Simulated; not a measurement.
Simulated powder pattern, Fe Kα, λ = 1.93735 Å (kinematic, ideal powder, no thermal factors, no anomalous dispersion; the 30 strongest lines at most, above 1 %, up to 2θ = 90°):

```csv
2θ (°),I/Imax (%)
35.73,100
60.12,64
71.94,38
```

The pattern belongs to a structure relaxed with plane-wave PAW PBE.

### Question
Pick the material that matches.
A) SiC, 6H polytype
B) SiRu, P2_13 (Si on 4a, Ru on 4a)
C) SiMo3, A15 (Cr3Si type)
D) Si, diamond

### Answer
D, Si, diamond

### Question
Give the lattice parameters.

### Answer
a = 5.470 Å.

Space group Fd-3m (diamond). The cell was relaxed with PBE under the symmetry of its start.

Potentials: the earlier of the program's two PAW sets.
